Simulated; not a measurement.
Given:

FeCo:
```
FeCo
1.0
    2.84495     0.00000     0.00000
    0.00000     2.84495     0.00000
    0.00000     0.00000     2.84495
Co Fe
1 1
Direct
  0.00000   0.00000   0.00000
  0.50000   0.50000   0.50000
```
The run is spin-polarised.

This is the PBE-relaxed structure.

Question: All from the unnamed program at the PBE level (PAW), unless another level is named. Predict the magnetic order.

Answer: ferromagnetic.

Question: Predict the Bader charges.

Answer: Co -0.20, Fe +0.20 e.

Question: What about the site moments (Bader)?

Answer: Co +1.74, Fe +2.80 μB.

Space group Pm-3m (CsCl type). The PBE relaxation kept the symmetry of its start. The final state is ferromagnetic, chosen from 5 collinear starts compared on coarse meshes (ties went to the first, and starts can fall back to one state), not a proven ground state. Textbook magnetic order: ferromagnetic.

Potentials: the later of the program's two PAW sets.
